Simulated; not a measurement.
## Hypothetical SnSe (zinc blende): frozen-phonon scan

hypothetical SnSe (zinc blende)

```
SnSe
1.0
    0.00000     3.38930     3.38930
    3.38930     0.00000     3.38930
    3.38930     3.38930     0.00000
Se Sn
1 1
Direct
  0.75000   0.75000   0.75000
  0.00000   0.00000   0.00000
```

The atoms are displaced by Q × the pattern below (from a DFPT mode at Γ, largest move 1; Q in Å), at fixed cell. It is one choice among 3 degenerate patterns.

| atom | x | y | z |
|---|---|---|---|
| Se1 | 0.000 | 0.000 | 1.000 |
| Sn2 | 0.000 | 0.000 | -0.665 |

These are PBE (plane waves to 420 eV, PAW, scalar-relativistic) values and carry that method's errors. k mesh 12×12×12 (Γ-centred), Fermi-Dirac smearing 0.05 eV. The energy includes the smearing's −TS. Compression counts positive. As the smearing reaches across the gap at some points, energies and forces of such displacements shift with the k mesh and the smearing. SnSe was placed on the zincblende prototype; in this space group it isn't among the measured cells at hand, so it is a hypothetical phase, unless it forms under other conditions; the measured ambient cells at hand have space group No. 62. SnSe was relaxed with its symmetry unable to fall. The zero of ΔE is the undisplaced structure.

| Q (Å) | ΔE (eV/cell) | −dE/dQ from forces (eV/Å) | P (GPa) |
|---|---|---|---|
| -0.280 | 0.249 | 1.792 | 1.3 |
| -0.233 | 0.173 | 1.504 | 0.9 |
| -0.187 | 0.109 | 1.198 | 0.6 |
| -0.140 | 0.061 | 0.886 | 0.3 |
| -0.093 | 0.027 | 0.579 | 0.1 |
| -0.047 | 0.007 | 0.284 | 0.0 |
| 0.000 | 0.000 | 0.000 | 0.0 |
| 0.047 | 0.007 | -0.284 | 0.0 |
| 0.093 | 0.027 | -0.579 | 0.1 |
| 0.140 | 0.061 | -0.886 | 0.3 |
| 0.187 | 0.109 | -1.198 | 0.6 |
| 0.233 | 0.173 | -1.504 | 0.9 |
| 0.280 | 0.249 | -1.792 | 1.3 |

What the scan shows:

The energy at Q = 0.280 Å is 249 meV/cell. Space group of the distorted cell: Imm2 (No. 44), lowered from F-43m. Symmetry of the curve: even: the same for both signs. Shape of the curve: a single well with its minimum at or next to zero displacement. This holds for the Γ mode only: DFPT finds imaginary modes at the zone boundary (53i cm⁻¹ at X), so the zinc-blende structure is dynamically unstable at this level. Harmonic wavenumber from the curvature (finite differences): 112 cm⁻¹. Wavenumber by perturbation theory (DFPT, on the same k mesh): 112 cm⁻¹.

The 13 points together took roughly 10 core-minutes.

(A displaced cell: forces are minus the slopes of the energy, force constants its curvatures, and phonons follow from these.)
